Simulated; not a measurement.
Question: Volume from PBE minus that from PBEsol (% of the latter), each on its own relaxed cell (plane waves, PAW; no spin–orbit coupling, no Hubbard U), over 32 phases of the class «elements»: what sign and size do you expect?

Answer: Mean 4.7 %, median 4.9 %, mean absolute 4.7 %; eight in ten lie between 2.1 and 7.1 %, and 100 % are above zero.

Some cases that may be named, with their rank among the 32 from the lowest: Be, fcc (Cu type) 1.0 % (rank 1); B, Cmce (B on 8f) 1.2 % (rank 2); Ge, diamond 4.6 % (rank 16); Y, bcc (W type) 5.2 % (rank 17); In, diamond 8.0 % (rank 31); Zn, diamond 9.8 % (rank 32).

The phases are those computed here (of each formula those with measured values and the lowest at some level), not a balanced benchmark, and neither functional is the truth. Pairs that end in unlike spin orders or unlike minima (c/a over 6 % apart, 30 % for weakly bound crystals), magnets with 4f shells, solids of gases and phases set aside for tests are left out.

2 of the phases carry moments, in the orders computed and without U.

Typed or built starts, not in the databases checked: Be, fcc (Cu type); B, Cmce (B on 8f); Y, bcc (W type); In, diamond; Zn, diamond. Not the usual ambient phase: Be, fcc (Cu type); B, Cmce (B on 8f); Y, bcc (W type); In, diamond; Zn, diamond. Unstable at this level: Y, bcc (W type) with PBEsol; In, diamond with PBEsol; Zn, diamond with PBEsol. All cells were relaxed under the symmetry of their starts (and spin orders); stability against distortions was not tested throughout. Named crystals with no word on spin ran without spin polarisation. Scalar-relativistic: spin–orbit coupling is off unless named, which matters more the heavier the elements.

Potentials: the earlier of the program's two PAW sets. The files were generated under PBE; for other functionals the program regenerates the frozen cores, and for LDA and PBEsol the local potential too.

The program is a plane-wave DFT code.
